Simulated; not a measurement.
# Calculated S-33 NMR of the central transition for Y4S3N2

Cell: a computed structure from the Materials Project (it need not be an observed phase).

```cif
data_Y4S3N2
_symmetry_space_group_name_H-M 'Pnnm'
_symmetry_Int_Tables_number 58
_cell_length_a 6.5960
_cell_length_b 14.7067
_cell_length_c 3.8275
_cell_angle_alpha 90.000
_cell_angle_beta 90.000
_cell_angle_gamma 90.000
loop_
_atom_site_label
_atom_site_type_symbol
_atom_site_symmetry_multiplicity
_atom_site_Wyckoff_symbol
_atom_site_fract_x
_atom_site_fract_y
_atom_site_fract_z
Y1 Y 4 g 0.7134 0.9365 0.5000
Y5 Y 4 g 0.7853 0.6555 0.5000
S9 S 2 a 0.5000 0.5000 0.5000
S11 S 4 g 0.7978 0.2976 0.5000
N N 4 g 0.6235 0.0839 0.5000
```

One atom of each set is listed.

All values are calculated (DFT, r2SCAN, plane waves and PAW, scalar-relativistic, 500 eV cutoff, Γ-centred 4×2×7 k-points, Fermi–Dirac smearing 0.02 eV), not measured.

S-33 has I = 3/2 and Q = -69.40 mb (Pyykkö 2018); at 16.4 T its Larmor frequency is ν₀ = 53.7 MHz. Only the quadrupole interaction is simulated: positions count from each site's isotropic chemical shift, and J coupling is left out, as are shift anisotropy and dipolar coupling, which fast spinning averages.

The S sites: S9 (2 atoms; 6 Y at 2.85–2.96 Å); S11 (4 atoms; 5 Y at 2.80–2.89 Å).

Fitted components of the simulated spectrum:

```tsv
component	|C_Q| (MHz)	η
A	2.25	0.81
B	4.52	0.78
```

Problem. Which site most likely gives which component?

Solution. By the calculation, A is S11, B is S9. Like point charges on the first shell alone (each adding as 1/d³) would put S11 above S9: the covalent part of each bond and the atoms beyond the first shell count as well.

Without spin–orbit coupling (the program notes it for Y) the gradients can shift by some per cent, and by up to a factor of two, as the program warns.

The run behind this (18 atoms in its input) needed 76 s (wall time) on 2 threads of Arm Neoverse V2, with a peak memory of 1.9 GiB. Launch command: `dft run input.yaml --threads 2 --pin off --max-ram 5120MiB --backend cpu --events-out ev --progress --plain --runs-dir out`. The host was shared with other jobs. The program was a development build.
